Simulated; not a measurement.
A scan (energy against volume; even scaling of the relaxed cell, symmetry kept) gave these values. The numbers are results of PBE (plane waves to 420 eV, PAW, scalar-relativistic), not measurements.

The bulk modulus at fixed cell shape B₀ (third-order Birch-Murnaghan fit) is 209 GPa and the pressure derivative B₀′ (fit) is 3.7. The equilibrium volume of the fit is 7.01 Å³/atom.

### Question
Of these crystals, all scanned alike, which one is it?
A. Ti₃Al (D019 type, space group P6_3/mmc)
B. BeO (wurtzite)
C. FeS₂ (marcasite type, space group Pnnm)
D. InAgTe₂ (chalcopyrite)

### Answer
B, BeO (wurtzite). The others have, for the bulk modulus at fixed cell shape: Ti3Al 114 GPa, InAgTe2 36.6 GPa, FeS2 150 GPa

All were relaxed with their symmetry unable to fall. FeS2 is run without spin polarisation. Relaxed FeS2 has the space group of a phase filed in the COD or a table of measured cells, and wasn't matched to it further. Spin-orbit coupling is left out. Ti3Al is run without spin polarisation. With the shape held, the modulus is that of even scaling; a crystal free to change shape is softer.

(A scan under strain: stresses follow from slopes of the energy per volume, elastic moduli from its curvatures.)
